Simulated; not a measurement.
## BAs: a form to analyse

```yaml
crystal:
  lattice:
    - [3.42908, 0.00000, 0.00000]
    - [-1.71454, 2.96967, 0.00000]
    - [0.00000, 0.00000, 7.40282]
  atoms:
    - { symbol: B, position: [0.00000, 0.50000, 0.33333] }
    - { symbol: B, position: [0.50000, 0.50000, 0.66667] }
    - { symbol: B, position: [0.50000, 0.00000, 0.00000] }
    - { symbol: As, position: [0.00000, 0.50000, 0.83333] }
    - { symbol: As, position: [0.50000, 0.50000, 0.16667] }
    - { symbol: As, position: [0.50000, 0.00000, 0.50000] }
```

### Question
Give it as an XYZ file.

### Answer

```xyz
6
Lattice="3.4291 0.0000 0.0000 -1.7145 2.9697 0.0000 0.0000 0.0000 7.4028" Properties=species:S:1:pos:R:3 pbc="T T T"
B     -0.8573     1.4848     2.4676
B      0.8573     1.4848     4.9352
B      1.7145     0.0000     0.0000
As    -0.8573     1.4848     6.1690
As     0.8573     1.4848     1.2338
As     1.7145     0.0000     3.7014
```

The structure was relaxed: PBEsol, not spin-polarised, no dispersion term. The cell is a decorated prototype, which may or may not be a known phase. Analysis: spglib and pymatgen, 0.01 Å.
